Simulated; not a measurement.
Co:
```xyz
2
Lattice="2.4559 0.0000 0.0000 -1.2280 2.1269 0.0000 0.0000 0.0000 3.9678" Properties=species:S:1:pos:R:3 pbc="T T T"
Co     1.2280     0.7090     0.9919
Co     0.0000     1.4179     2.9758
```
The run started spin-polarised and ended ferromagnetic.

Relaxed with PBEsol.

Task: Which orbitals make up the states near the Fermi level in PBEsol in a plane-wave PAW code?

Result: Within 0.5 eV of the Fermi level: Co 3d 92 %. Projections are on Löwdin-orthogonalised atomic valence shells; empty p or d shells of many metals are not among them.

Task: Tabulate the density of states.

Result: States/eV per cell of 2 atoms, in 0.25 eV bins, energy from the Fermi level.

| E (eV) | total | Co 3d | Co 4s |
|---|---|---|---|
| -7.85 | 0.17 | 0.00 | 0.16 |
| -7.60 | 0.19 | 0.00 | 0.18 |
| -7.35 | 0.21 | 0.01 | 0.20 |
| -7.10 | 0.23 | 0.01 | 0.22 |
| -6.85 | 0.26 | 0.02 | 0.23 |
| -6.60 | 0.29 | 0.03 | 0.25 |
| -6.35 | 0.33 | 0.04 | 0.28 |
| -6.10 | 0.37 | 0.06 | 0.30 |
| -5.85 | 0.44 | 0.10 | 0.33 |
| -5.60 | 0.57 | 0.18 | 0.37 |
| -5.35 | 1.07 | 0.61 | 0.45 |
| -5.10 | 1.27 | 0.81 | 0.44 |
| -4.85 | 1.67 | 1.22 | 0.43 |
| -4.60 | 2.14 | 1.70 | 0.40 |
| -4.35 | 2.25 | 1.82 | 0.38 |
| -4.10 | 2.30 | 1.93 | 0.32 |
| -3.85 | 2.56 | 2.24 | 0.25 |
| -3.60 | 3.13 | 2.81 | 0.24 |
| -3.35 | 2.93 | 2.66 | 0.18 |
| -3.10 | 2.44 | 2.25 | 0.10 |
| -2.85 | 3.97 | 3.74 | 0.12 |
| -2.60 | 4.03 | 3.78 | 0.12 |
| -2.35 | 4.91 | 4.57 | 0.15 |
| -2.10 | 3.83 | 3.57 | 0.13 |
| -1.85 | 2.62 | 2.47 | 0.07 |
| -1.60 | 3.20 | 3.03 | 0.08 |
| -1.35 | 3.90 | 3.72 | 0.08 |
| -1.10 | 4.10 | 3.90 | 0.09 |
| -0.85 | 5.18 | 4.97 | 0.10 |
| -0.60 | 6.62 | 6.41 | 0.11 |
| -0.35 | 2.72 | 2.55 | 0.10 |
| -0.10 | 1.69 | 1.53 | 0.10 |
| 0.15 | 1.64 | 1.48 | 0.10 |
| 0.40 | 1.63 | 1.47 | 0.11 |
| 0.65 | 1.81 | 1.63 | 0.12 |
| 0.90 | 2.51 | 2.31 | 0.13 |
| 1.15 | 3.76 | 3.53 | 0.15 |
| 1.40 | 2.79 | 2.55 | 0.17 |
| 1.65 | 0.72 | 0.46 | 0.17 |
| 1.90 | 0.66 | 0.38 | 0.18 |
| 2.15 | 0.63 | 0.33 | 0.18 |
| 2.40 | 0.60 | 0.29 | 0.18 |
| 2.65 | 0.57 | 0.25 | 0.18 |
| 2.90 | 0.53 | 0.20 | 0.17 |
| 3.15 | 0.51 | 0.18 | 0.17 |
| 3.40 | 0.49 | 0.15 | 0.16 |
| 3.65 | 0.49 | 0.14 | 0.16 |
| 3.90 | 0.47 | 0.12 | 0.15 |
| 4.15 | 0.46 | 0.11 | 0.14 |
| 4.40 | 0.44 | 0.10 | 0.13 |
| 4.65 | 0.44 | 0.09 | 0.13 |

Space group P6_3/mmc (hcp (Mg type)). Symmetry was held in the PBEsol relaxation. The final state is ferromagnetic, chosen from 5 collinear starts compared on coarse meshes (ties went to the first, and starts can fall back to one state), not a proven ground state. Textbook magnetic order: ferromagnetic.

Potentials: the earlier of the program's two PAW sets. The files were generated under PBE; for other functionals the program regenerates the frozen cores, and for LDA and PBEsol the local potential too.
